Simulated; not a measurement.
CdS (zinc blende, F-43m) under volume change, plane-wave PAW r²SCAN, scaled uniformly.

```tsv
V (Å³/atom)	E − E(relaxed) (meV/atom)	P (GPa)	gap on the k-mesh (eV)
23.099	46.1	7.05	1.75
23.861	19.3	4.30	1.68
24.622	4.6	1.97	1.61
25.384	0.0	0.00	1.54
26.145	4.1	-1.67	1.47
26.907	15.5	-3.10	1.41
27.668	33.2	-4.30	1.34
```

Task: What does a third-order Birch–Murnaghan fit give for V₀, B₀ and B′?

Result: V₀ = 25.38 Å³/atom, B₀ = 60.5 GPa, B′ = 4.5.

Task: How does the gap respond to pressure near equilibrium?

Result: dE_g/d ln V ≈ -2.3 eV, so dE_g/dP = −(dE_g/d ln V)/B₀ ≈ 38 meV/GPa (for the gap sampled on this mesh).

Symmetry was held in the r²SCAN relaxation; phonons on a q-mesh show no instability. Spin–orbit coupling is left out wherever it is not named.

Potentials: the later of the program's two PAW sets.
